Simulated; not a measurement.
A run. Input:

Input:
```yaml
crystal:
  lattice:
    - [3.0173999769, 0.0, 0.0]
    - [-1.5086999884, 2.6131450334, 0.0]
    - [0.0, 0.0, 43.0]
  periodic: [true, true, false]
  atoms:
    - { symbol: S, position: [0.0, 0.0, 0.4031291] }
    - { symbol: Ti, position: [0.3333333333, 0.6666666667, 0.4421926] }
    - { symbol: C, position: [0.6666666667, 0.3333333333, 0.4710963] }
    - { symbol: Ti, position: [0.0, 0.0, 0.5] }
    - { symbol: C, position: [0.3333333333, 0.6666666667, 0.5289037] }
    - { symbol: Ti, position: [0.6666666667, 0.3333333333, 0.5578074] }
    - { symbol: S, position: [0.0, 0.0, 0.5968709] }
kpoints:
  mp_grid: { grid: [12, 12, 1] }
basis: { xc_grid: 2 }
hamiltonian:
  xc: pbe
  pseudopotentials: { kind: paw }
scf:
  occupations: { method: gaussian, width: 0.05 }
relax:
  f_tol: 0.02
  max_steps: 150
  cell: {}
output:
  eigenvalues: true
```

Output (shortened):

```
Pseudopotential: S, paw, valence charge 6
Pseudopotential: Ti, paw, valence charge 12
Pseudopotential: C, paw, valence charge 4
Functional definition: PBE
Crystal: 7 atoms, lattice volume = 339.051 Å³
Basis set: ecut = 420 eV, 6479 PW (Γ), exchange–correlation on 48×48×576 points (8 copies of the dense FFT grid, shifted against one another)
Bands: 35, of which v1, the nominal top of the filled ones, is band 28 counted from 1 (27 counted from 0)
Symmetry: 12 space group operations
Space group: P-3m1 (ITA 164), of the structure as read, at distance tolerance 7.0e-5 Å
k-points: 19 of 144
SCF 1 converged in 10 iterations: F = -9811.453351 eV  dr2 = 2.47e-11
relax step   1: F+E_penalty+E_count = -9811.45335123 eV  Δ(F+E_penalty+E_count) = +0.000e0 eV  max|allowed force component| = 8.506e-1 eV/Å  Δτ_max = 0.0000 Å  P = +17.122 N/m  Ω = 339.051 Å³  fix = [c, alpha, beta]  reactions: c +0.000 N/m  (10 SCF iters, …
Crystal: 7 atoms, lattice volume = 368.550 Å³
Basis set: ecut = 420 eV, 7127 PW (Γ), exchange–correlation on 48×48×576 points (8 copies of the dense FFT grid, shifted against one another)
the search or the solves at the SCF's close seem to have found levels that the self-consistency loop had missed (the run counts 1) …
SCF 2 converged in 9 iterations: F = -9811.820454 eV  dr2 = 3.14e-8
relax step   2: F+E_penalty+E_count = -9811.82045414 eV  Δ(F+E_penalty+E_count) = -3.671e-1 eV  max|allowed force component| = 6.598e-1 eV/Å  Δτ_max = 0.1942 Å  P = +1.021 N/m  Ω = 368.550 Å³  energy of the carried Pulay correction = -6.031e-3 eV  fix = [c, …
Crystal: 7 atoms, lattice volume = 368.369 Å³
SCF 3 converged in 9 iterations: F = -9811.866871 eV  dr2 = 2.12e-10
relax step   3: F+E_penalty+E_count = -9811.86687107 eV  Δ(F+E_penalty+E_count) = -4.642e-2 eV  max|allowed force component| = 1.576e-1 eV/Å  Δτ_max = 0.0682 Å  P = -0.259 N/m  Ω = 368.369 Å³  energy of the carried Pulay correction = -5.996e-3 eV  fix = [c, …
Crystal: 7 atoms, lattice volume = 368.274 Å³
SCF 4 converged in 5 iterations: F = -9811.868403 eV  dr2 = 8.99e-8
relax step   4: F+E_penalty+E_count = -9811.86840339 eV  Δ(F+E_penalty+E_count) = -1.532e-3 eV  max|allowed force component| = 8.300e-2 eV/Å  Δτ_max = 0.0051 Å  P = +0.021 N/m  Ω = 368.274 Å³  energy of the carried Pulay correction = -5.978e-3 eV  fix = [c, …
Crystal: 7 atoms, lattice volume = 368.549 Å³
SCF 5 converged in 5 iterations: F = -9811.869065 eV  dr2 = 1.02e-7
relax step   5: F+E_penalty+E_count = -9811.86906532 eV  Δ(F+E_penalty+E_count) = -6.619e-4 eV  max|allowed force component| = 1.264e-2 eV/Å  Δτ_max = 0.0051 Å  P = +0.096 N/m  Ω = 368.549 Å³  energy of the carried Pulay correction = -6.031e-3 eV  fix = [c, …
Crystal: 7 atoms, lattice volume = 368.714 Å³
SCF 6 converged in 5 iterations: F = -9811.869054 eV  dr2 = 2.26e-9
relax step   6: F+E_penalty+E_count = -9811.86905442 eV  Δ(F+E_penalty+E_count) = +1.090e-5 eV  max|allowed force component| = 2.730e-4 eV/Å  Δτ_max = 0.0008 Å  P = +0.013 N/m  Ω = 368.714 Å³  energy of the carried Pulay correction = -6.064e-3 eV  fix = [c, …
Crystal: 7 atoms, lattice volume = 368.714 Å³
SCF 7 converged in 8 iterations: F = -9811.878270 eV  dr2 = 1.53e-12
relax step   7: F+E_penalty+E_count = -9811.87826968 eV  Δ(F+E_penalty+E_count) = -9.215e-3 eV  max|allowed force component| = 4.508e-4 eV/Å  Δτ_max = 0.0000 Å  P = +0.186 N/m  Ω = 368.714 Å³  fix = [c, alpha, beta]  reactions: c +0.000 N/m  stress off target …
Crystal: 7 atoms, lattice volume = 369.092 Å³
SCF 8 converged in 5 iterations: F = -9811.878254 eV  dr2 = 3.75e-9
relax step   8: F+E_penalty+E_count = -9811.87825434 eV  Δ(F+E_penalty+E_count) = +1.534e-5 eV  max|allowed force component| = 7.469e-4 eV/Å  Δτ_max = 0.0014 Å  P = +0.010 N/m  Ω = 369.092 Å³  energy of the carried Pulay correction = -6.993e-5 eV  fix = [c, …
Crystal: 7 atoms, lattice volume = 369.092 Å³
SCF 9 converged in 6 iterations: F = -9811.878317 eV  dr2 = 7.55e-12
relax step   9: F+E_penalty+E_count = -9811.87831719 eV  Δ(F+E_penalty+E_count) = -6.285e-5 eV  max|allowed force component| = 7.442e-4 eV/Å  Δτ_max = 0.0000 Å  P = +0.010 N/m  Ω = 369.092 Å³  fix = [c, alpha, beta]  reactions: c +0.000 N/m  stress off target …
SCF converged after 6 iterations
Free energy (F): -9811.878317 eV
Harris-Foulkes:  -9811.878317 eV  (|F-HF|=2.10e-8)
Internal energy: -9811.875423 eV  (E = F + TS)
E sigma→0 (E₀):  -9811.876870 eV
Entropy (-TS):   -0.002894 eV (-0.413 meV/atom)
Fermi energy:    -6.212084 eV
--- Per-component energies (eV) ---
  E_band       = -1426.510992
  E_kinetic    = 1209.040020
  E_local      = -261131.790816  (includes V_loc(G=0)·N_el)
  E_nonlocal   = 127.152161
  E_hartree    = 129782.009248
  E_xc         = -586.999045
  E_vxc        = -665.630480  (∫ρ·V_xc dr)
  E_paw        = -4537.447597  (= ΣΔE_a)
  E_vpaw       = -529.301261  (= ΣTr[D̂ρ^β])
  E_aug_tail   = 0.000417  (compensation charges beyond the density's cutoff)
  E_ewald      = 125326.160189
  E_smearing   = -0.002894  (= −TS)
  E_closure    =  0.000000  (closes the sum)
  Σ components = -9811.878317   (vs F -9811.878317, Δ=0.00e0)
--- Forces (eV/Å), atoms counted from 1 ---
  atom   1  S      0.00000000     0.00000000     0.00074424
  atom   2  Ti     0.00000000     0.00000000    -0.00031596
  atom   3  C      0.00000000     0.00000000    -0.00070706
  atom   4  Ti     0.00000000     0.00000000     0.00000000
  atom   5  C      0.00000000     0.00000000     0.00070706
  atom   6  Ti     0.00000000     0.00000000     0.00031596
  atom   7  S      0.00000000     0.00000000    -0.00074424
  max |Σ_I F_I| component: 8.10e-18 eV/Å
--- 2D stress c σ (N/m, compression-positive) ---
        0.010339       0.000000       0.000000
        0.000000       0.010339       0.000000
        0.000000       0.000000       0.000000
  P = ½ c Tr σ = 0.0103 N/m
--- Band table (eV; the first three rows and the last of 19) ---
  k-point 0: bands = ["-62.8576", "-62.7964", "-62.7849", "-39.2835", "-39.0897", "-38.9809", "-38.9809", "-38.9412", "-38.9363", "-38.9363", "-38.9273", "-38.9273", "-19.4213", "-19.3532", "-17.5462", "-16.0126", "-11.4361", "-9.8803", "-8.8512", "-8.8512", …
  k-point 1: bands = ["-62.8547", "-62.7941", "-62.7832", "-39.2761", "-39.0928", "-38.9952", "-38.9873", "-38.9657", "-38.9462", "-38.9407", "-38.9303", "-38.9296", "-19.3220", "-19.2608", "-17.4579", "-15.9929", "-11.3003", "-9.9419", "-8.8031", "-8.7911", …
  k-point 2: bands = ["-62.8468", "-62.7878", "-62.7785", "-39.2562", "-39.1140", "-39.0289", "-39.0133", "-39.0042", "-38.9895", "-38.9526", "-38.9365", "-38.9327", "-19.0402", "-18.9969", "-17.2047", "-15.9427", "-10.9170", "-10.0397", "-9.1879", "-8.6895", …
  k-point 18: bands = ["-62.8076", "-62.7577", "-62.7577", "-39.2190", "-39.2190", "-39.2090", "-39.1323", "-39.1169", "-39.1169", "-39.0003", "-38.9929", "-38.9929", "-17.3966", "-17.3965", "-15.5722", "-15.5722", "-10.3088", "-10.1973", "-10.1973", …
--- Relaxed structure (7 steps of the walk, 7 accepted, 2 SCFs on fresh bases) ---
  F+E_penalty+E_count = -9811.87831719 eV   max|allowed force component| = 7.442e-4 eV/Å   (the final SCF, on the basis selected at the relaxed cell)
  cell:  # Å, volume = 369.0923 Å³
    - [3.148241007047665, -3.0119356180550274e-11, -2.7512869602148246e-83]
    - [-1.5741205034977486, 2.726456689354242, -3.942089824115637e-82]
    - [-3.9207708694149214e-82, -6.713179986568198e-81, 43.0]
  atoms:
    - { symbol: S, position: [-9.96511843704086e-19, -1.9930236874081566e-18, 0.4064018930489118] }
    - { symbol: Ti, position: [0.33333333333333337, 0.6666666666666666, 0.44302282531277054] }
    - { symbol: C, position: [0.6666666666666667, 0.3333333333333333, 0.47084734106053655] }
    - { symbol: Ti, position: [0.0, 0.0, 0.5000000000000001] }
    - { symbol: C, position: [0.33333333333333337, 0.6666666666666666, 0.5291526589394636] }
    - { symbol: Ti, position: [0.6666666666666667, 0.3333333333333333, 0.5569771746872295] }
    - { symbol: S, position: [9.965118437040837e-19, 1.9930236874081578e-18, 0.5935981069510884] }
```

Cost: roughly 3 core-minutes on shared cores.

The layer was typed in or built on a layer type; whether it exists free-standing was not checked. The PBE relaxation kept the symmetry of its start; whether a distortion lowers the energy is not shown. No spin polarisation was allowed.

Potentials: the later of the program's two PAW sets.

The program is a plane-wave DFT code.
